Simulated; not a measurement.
A: TiPbO3 (cubic perovskite), a = b = c = 3.9664 Å, α = β = γ = 90.00°
B: NbN (rock salt), a = 4.421 Å, b = 4.421 Å, c = 4.421 Å, α = 90.00°, β = 90.00°, γ = 90.00°
C: Mg2Si (antifluorite type, space group Fm-3m), a = 6.3648 Å, b = 6.3648 Å, c = 6.3648 Å, α = 90.00°, β = 90.00°, γ = 90.00°
D: CdS (zinc blende), a = b = c = 5.9266 Å, α = β = γ = 90.00°
E: BP (zinc blende), a = 4.548 Å, b = 4.548 Å, c = 4.548 Å, α = 90.00°, β = 90.00°, γ = 90.00°

Scan: energy over volume and axial ratio (atoms clamped). All come from one method, each on a k mesh of its own. All were relaxed with their symmetry unable to fall. NbN is run without spin polarisation. Spin-orbit coupling is left out. This is a high-temperature form of NbN. This is a high-temperature form of TiPbO3. TiPbO3 is run without spin polarisation.

Question: Rank these by shear modulus C′ = (C11 − C12)/2 (fitted) (lowest first), as PBE (plane waves to 420 eV, PAW, scalar-relativistic) gives it.

Answer: D (10 GPa), C (46 GPa), A (82 GPa), E (133 GPa), B (259 GPa)

(Under strain, the slope of the energy per volume gives the stress and its curvature an elastic modulus.)
